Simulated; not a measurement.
Input:

BeSe:
```xyz
4
Lattice="3.6151 0.0000 0.0000 -1.8076 3.1308 0.0000 0.0000 0.0000 5.9640" Properties=species:S:1:pos:R:3 pbc="T T T"
Be     0.0000     2.0872     5.9602
Se     1.8076     1.0436     0.7493
Be     1.8076     1.0436     2.9782
Se     0.0000     2.0872     3.7313
```

This is the PBEsol-relaxed structure. x, y and z are the axes in which the lattice vectors are written.

Question: All from the unnamed program at the PBEsol level (PAW), unless another level is named. Give the highest zone-centre frequency (without LO–TO term).

Answer: 563 cm⁻¹.

Question: Give the Poisson's ratio.

Answer: 0.23.

Question: And the elastic constants (relaxed ions, GPa)?

Answer: C11 = 156, C12 = 47.3, C13 = 31.6, C33 = 181, C44 = 44.2.

Space group P6_3mc (wurtzite). The start of the workflow was typed in or built on a structure type; neither database checked (COD, Materials Project) lists it. COD files the formula under space group No. 216, so this cell is another polymorph or a model. Its standing as an ambient phase is unchecked. The cell was relaxed with PBEsol under the symmetry of its start; of distortions, only those at the zone centre were tested.

Potentials: the earlier of the program's two PAW sets. The files were generated under PBE; for other functionals the program regenerates the frozen cores, and for LDA and PBEsol the local potential too.
